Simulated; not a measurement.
CdS with Sn replacing Cd: do the settings matter for the field gradients?

Cell: a supercell of CdS (wurtzite type, P6_3mc) built from a COD entry, with all atoms left at the host's positions.

```yaml
crystal:
  lattice:
    - [8.30000, 0.00000, 0.00000]
    - [-6.22500, 10.78202, 0.00000]
    - [0.00000, 0.00000, 13.47400]
  atoms:
    - { symbol: Sn, position: [0.16667, 0.22222, 0.00000] }
    - { symbol: Cd, position: [0.16667, 0.22222, 0.50000] }
    - { symbol: Cd, position: [0.16667, 0.55556, 0.00000] }
    - { symbol: Cd, position: [0.16667, 0.55556, 0.50000] }
    - { symbol: Cd, position: [0.16667, 0.88889, 0.00000] }
    - { symbol: Cd, position: [0.16667, 0.88889, 0.50000] }
    - { symbol: Cd, position: [0.66667, 0.22222, 0.00000] }
    - { symbol: Cd, position: [0.66667, 0.22222, 0.50000] }
    - { symbol: Cd, position: [0.66667, 0.55556, 0.00000] }
    - { symbol: Cd, position: [0.66667, 0.55556, 0.50000] }
    - { symbol: Cd, position: [0.66667, 0.88889, 0.00000] }
    - { symbol: Cd, position: [0.66667, 0.88889, 0.50000] }
    - { symbol: Cd, position: [0.33333, 0.11111, 0.25000] }
    - { symbol: Cd, position: [0.33333, 0.11111, 0.75000] }
    - { symbol: Cd, position: [0.33333, 0.44444, 0.25000] }
    - { symbol: Cd, position: [0.33333, 0.44444, 0.75000] }
    - { symbol: Cd, position: [0.33333, 0.77778, 0.25000] }
    - { symbol: Cd, position: [0.33333, 0.77778, 0.75000] }
    - { symbol: Cd, position: [0.83333, 0.11111, 0.25000] }
    - { symbol: Cd, position: [0.83333, 0.11111, 0.75000] }
    - { symbol: Cd, position: [0.83333, 0.44444, 0.25000] }
    - { symbol: Cd, position: [0.83333, 0.44444, 0.75000] }
    - { symbol: Cd, position: [0.83333, 0.77778, 0.25000] }
    - { symbol: Cd, position: [0.83333, 0.77778, 0.75000] }
    - { symbol: S, position: [0.16667, 0.22222, 0.18750] }
    - { symbol: S, position: [0.16667, 0.22222, 0.68750] }
    - { symbol: S, position: [0.16667, 0.55556, 0.18750] }
    - { symbol: S, position: [0.16667, 0.55556, 0.68750] }
    - { symbol: S, position: [0.16667, 0.88889, 0.18750] }
    - { symbol: S, position: [0.16667, 0.88889, 0.68750] }
    - { symbol: S, position: [0.66667, 0.22222, 0.18750] }
    - { symbol: S, position: [0.66667, 0.22222, 0.68750] }
    - { symbol: S, position: [0.66667, 0.55556, 0.18750] }
    - { symbol: S, position: [0.66667, 0.55556, 0.68750] }
    - { symbol: S, position: [0.66667, 0.88889, 0.18750] }
    - { symbol: S, position: [0.66667, 0.88889, 0.68750] }
    - { symbol: S, position: [0.33333, 0.11111, 0.43750] }
    - { symbol: S, position: [0.33333, 0.11111, 0.93750] }
    - { symbol: S, position: [0.33333, 0.44444, 0.43750] }
    - { symbol: S, position: [0.33333, 0.44444, 0.93750] }
    - { symbol: S, position: [0.33333, 0.77778, 0.43750] }
    - { symbol: S, position: [0.33333, 0.77778, 0.93750] }
    - { symbol: S, position: [0.83333, 0.11111, 0.43750] }
    - { symbol: S, position: [0.83333, 0.11111, 0.93750] }
    - { symbol: S, position: [0.83333, 0.44444, 0.43750] }
    - { symbol: S, position: [0.83333, 0.44444, 0.93750] }
    - { symbol: S, position: [0.83333, 0.77778, 0.43750] }
    - { symbol: S, position: [0.83333, 0.77778, 0.93750] }
```

Atoms are numbered from 1 in the order listed; like atoms form one site, named after its first atom.

Reference run. All values are calculated (DFT, PBE, plane waves and PAW, scalar-relativistic, 420 eV cutoff, Γ-centred 3×2×2 k-points, Fermi–Dirac smearing 0.01 eV), not measured.

(1) The input is changed as follows: `kpoints.mp_grid.grid`: [3, 2, 2] → [2, 2, 2]. What happens to V_zz (10²¹ V/m²) and η?

Results:

(1) 

```
site  atom  V_zz reference  η reference  V_zz changed  η changed
  Sn     1           -0.25         0.61         -0.54       0.37
 Cd6     6           -0.35         0.06         -0.29       0.84
Cd16    16            0.53         0.24          0.66       0.10
Cd24    24           -0.28         0.05         -0.21       1.00
 S25    25            0.26         0.14          0.45       0.41
 S30    30            0.16         0.93         -0.35       0.46
 S33    33            0.19         0.73         -0.32       0.92
 S36    36            0.17         0.68         -0.34       0.57
 S38    38           -0.19         0.59          0.14       0.21
 S40    40           -0.16         0.61         -0.18       0.89
 S44    44           -0.22         0.36          0.11       0.36
 S45    45            0.23         0.43         -0.36       0.80
 S47    47            0.24         0.21          0.33       0.73
```

The largest change of V_zz along a kept axis is on S38, from -0.19 to 0.14. Where |V_zz| stays above 0.1 and the axes keep their order, η moves most on Cd24, from 0.05 to 1.00. On Cd16, S25, Sn, S47, S38 V_xx and V_yy change places (or their axes turn by over 50°), so the two values of η hide a larger change. V_zz changes sign on S44 (axis turned by 36°), S38 (axis turned by 23°). On S45, S33, S36, S30, S40, Cd8, Cd2, Cd22 and 5 more sites (not all in the table) the largest principal value lies along another axis in the second run, so the two V_zz can't be compared directly. The table leaves out 35 of the 48 sites, with |V_zz| up to 1.25; their tensors move by 0.22 at most along any direction. The statements above cover all sites. SCF iterations: 9 and 12. In the changed run the k-mesh is coarser than the standard one, so its values aren't converged ones.

On the reference run: The run isn't spin-polarised, and a state with spin may lie lower. The defect repeats with the cell of 48 atoms, so it feels its images: sites between two images don't show the values beside a lone defect, and zeros or small values of η there can come from the images' arrangement. Cd and S carry a gradient in the pure host already, so the values there aren't the defect's effect alone. The defect cell has no gap above 0.1 eV on its mesh, so the values can hang on the smearing and the k-mesh. Without spin–orbit coupling (the program notes it for Cd and Sn) the gradients can shift by some per cent, and by up to a factor of two, as the program warns. The neighbours have not yet relaxed around the defect (largest force 1.3 eV/Å), so a real crystal will differ.

Time and hardware: of two timed runs behind this (inputs of 48 atoms), the shorter needed 2.3 min of wall time and the longer 2.9 min, on 4 threads of Arm Neoverse V2. Launch command: `dft run input.yaml --threads 4 --pin off --max-ram 10240MiB --backend cpu --events-out ev --progress --plain --runs-dir out`. The machines were shared, and the program was a development build.
